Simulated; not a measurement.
## Formation energy of PaSb (antiNiAs structure)

Method: PBEsol, scalar-relativistic; collinear spin; PAW, 420 eV, Γ-centred 10×10×4 mesh, 0.05 eV Gaussian smearing. The datasets are the program's generated set soft_2.

This is a trial structure: such lanthanide and actinide compounds mostly take the rock-salt structure.

It takes space group P6_3/mmc (No. 194, hexagonal). The conventional cell has a = 4.031 Å, b = 4.031 Å, c = 7.874 Å, α = 90.00°, β = 90.00°, γ = 120.00°. Pa (site symmetry -6m2) has 6 Sb at 3.05 Å as nearest neighbours. Sb (site symmetry -3m) is surrounded by 6 Pa at 3.05 Å. (Neighbours are counted to 15 % beyond the shortest distance.)

The elements were computed in their standard states with the same datasets, cutoff and functional (metals past bismuth relaxed, though not below 94.5 % of their measured volumes, the rest of the way estimated from pressure and bulk modulus). Absolute energies hang on the potentials; compare differences alone.

Energy of the relaxed cell (4 atoms, smearing extrapolated to zero): -39751.291 eV. Elements, in eV/atom: Pa -13466.883, Sb -6408.086.

What is the formation energy?

[-39751.291 − (2 × -13466.883 + 2 × -6408.086)] / 4 = -0.34 eV/atom, or -33 kJ per mole of atoms.

The value is for 0 K, without zero-point energy. A negative value shows stability against the elements alone, not against other compounds or structures.

Scalar-relativistic only: spin–orbit splittings of the heavy atoms' levels are missing. The run wasn't fully tested for a lower electronic state. The starting moments died out; a magnetic state reached from other starts isn't excluded.

Run times: of two of the runs behind this (inputs of 4 atoms), the shorter took 26 s of wall time and the longer 34 s, on 4 threads of Arm Neoverse V1. Of these: PBEsol fixed-volume relaxation, 26 s. Launch command: `dft run input.yaml --threads 4 --pin off --max-ram 4096MiB --backend cpu --events-out ev --progress --plain --runs-dir out`. The hosts were shared with other jobs. The program was a development build.
